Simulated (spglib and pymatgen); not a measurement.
```
CELL_PARAMETERS angstrom
      4.13844     0.00000     0.00000
      0.00000     4.13844     0.00000
      0.00000     0.00000     4.13844
ATOMIC_POSITIONS crystal
  Ca 0.00000 0.00000 0.00000
  B  0.20168 0.50000 0.50000
  B  0.79832 0.50000 0.50000
  B  0.50000 0.20168 0.50000
  B  0.50000 0.79832 0.50000
  B  0.50000 0.50000 0.20168
  B  0.50000 0.50000 0.79832
```

**Question.** Compute the reciprocal basis b1, b2, b3 (a_i·b_j = 2π δ_ij).

**Answer.** rows in 1/Å:
```
1.5182  0.0000  0.0000
0.0000  1.5182  0.0000
0.0000  0.0000  1.5182
```

Zone volume 3.500 Å⁻³.

**Question.** Reduce the Γ-centred 12×12×12 Monkhorst–Pack mesh by symmetry and time reversal: how many points are left?

**Answer.** 84 of 1728.

The structure is the DFT-relaxed one (GGA, GGA+U or r2SCAN) of Materials Project entry mp-865. By spglib and pymatgen, symprec 0.01 Å.
